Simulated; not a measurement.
ZrSiO4 (zircon type, space group I4_1/amd)

```
CELL_PARAMETERS angstrom
     -3.33879     3.33879     3.01197
      3.33879    -3.33879     3.01197
      3.33879     3.33879    -3.01197
ATOMIC_POSITIONS crystal
  O  0.13587 0.31965 0.81621
  O  0.61413 0.93035 0.68379
  O  0.24656 0.93035 0.31621
  O  0.50344 0.31965 0.18379
  O  0.68035 0.86413 0.18379
  O  0.06965 0.75344 0.68379
  O  0.06965 0.38587 0.31621
  O  0.68035 0.49656 0.81621
  Si 0.50000 0.50000 0.00000
  Si 0.25000 0.75000 0.50000
  Zr 0.75000 0.25000 0.50000
  Zr 0.00000 0.00000 0.00000
```

The atoms are displaced by Q × the pattern below (from a DFPT mode at Γ, largest move 1; Q in Å), at fixed cell.

```tsv
atom	x	y	z
O1	1.000	0.000	0.000
O2	-1.000	0.000	0.000
O3	1.000	0.000	0.000
O4	-1.000	0.000	0.000
O5	0.000	-1.000	0.000
O6	0.000	-1.000	0.000
O7	0.000	1.000	0.000
O8	0.000	1.000	0.000
```

Atoms not listed stay in place.

Method: PBE (plane waves to 420 eV, PAW, scalar-relativistic). k mesh 6×6×6 (Γ-centred), Fermi-Dirac smearing 0.05 eV. Energies are smeared free energies. The PAW data are the program's earlier set. ZrSiO4 is run without spin polarisation. ZrSiO4 was relaxed with its symmetry unable to fall. ΔE is measured from the undisplaced structure.

| Q (Å) | ΔE (meV/cell) |
|---|---|
| -0.1000 | 153.0 |
| -0.0833 | 106.0 |
| -0.0667 | 67.7 |
| -0.0500 | withheld |
| -0.0333 | 16.9 |
| -0.0167 | 4.2 |
| 0.0000 | 0.0 |
| 0.0167 | 4.2 |
| 0.0333 | 16.9 |
| 0.0500 | withheld |
| 0.0667 | 67.7 |
| 0.0833 | 106.0 |
| 0.1000 | 153.0 |

Fit an even polynomial form (powers 2, 4) to the given rows and predict ΔE at Q = -0.0500.

Least squares on the 11 given rows: ΔE = (15180)·Q² + (12000)·Q⁴, in meV/cell with Q in Å; root-mean-square residual 0.06 meV/cell. At -0.0500 the fit gives 38.0 meV/cell; the calculation gives 38.0 meV/cell, the same to the digits shown. The quadratic term alone would give 38.0 meV/cell.

(For displaced atoms, the force is minus the slope of the energy, and its curvature is a force constant, which sets phonon frequencies.)
